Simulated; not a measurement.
Si in space group I4/mmm (No. 139; Si on 8h) under volume change, DFT-HSE06 with PAW potentials, shape and atoms relaxed at each volume.

```json
[
 {"V (Å³/atom)": "19.340", "E − E(relaxed) (meV/atom)": "___", "P (GPa)": "___", "gap on the k-mesh (eV)": "___"},
 {"V (Å³/atom)": "19.977", "E − E(relaxed) (meV/atom)": "23.8", "P (GPa)": "6.29", "gap on the k-mesh (eV)": "0.57"},
 {"V (Å³/atom)": "20.615", "E − E(relaxed) (meV/atom)": "5.6", "P (GPa)": "2.91", "gap on the k-mesh (eV)": "0.68"},
 {"V (Å³/atom)": "21.252", "E − E(relaxed) (meV/atom)": "0.0", "P (GPa)": "0.00", "gap on the k-mesh (eV)": "0.79"},
 {"V (Å³/atom)": "21.890", "E − E(relaxed) (meV/atom)": "___", "P (GPa)": "___", "gap on the k-mesh (eV)": "___"},
 {"V (Å³/atom)": "22.528", "E − E(relaxed) (meV/atom)": "19.4", "P (GPa)": "-4.63", "gap on the k-mesh (eV)": "0.96"},
 {"V (Å³/atom)": "23.165", "E − E(relaxed) (meV/atom)": "41.6", "P (GPa)": "-6.46", "gap on the k-mesh (eV)": "1.04"}
]
```

Task: Some entries are withheld; supply them.

Result: 
- 21.890, E − E(relaxed) (meV/atom): 5.1
- 21.890, P (GPa): -2.50
- 21.890, gap on the k-mesh (eV): 0.88
- 19.340, E − E(relaxed) (meV/atom): 56.4
- 19.340, P (GPa): 10.21
- 19.340, gap on the k-mesh (eV): 0.44

Task: What does a third-order Birch–Murnaghan fit give for V₀, B₀ and B′?

Result: V₀ = 21.25 Å³/atom, B₀ = 89.4 GPa, B′ = 4.1.

Task: How does the gap respond to pressure near equilibrium?

Result: dE_g/d ln V ≈ 3.3 eV, so dE_g/dP = −(dE_g/d ln V)/B₀ ≈ -37 meV/GPa (for the gap sampled on this mesh).

The first step of the workflow began from a Materials Project structure, measured or hypothetical; the Crystallography Open Database copy checked does not list it. It is not the phase usual at ambient conditions (space group No. 227). Symmetry was held in the HSE06 relaxation; whether a distortion lowers the energy is not shown.

Potentials: the later of the program's two PAW sets.
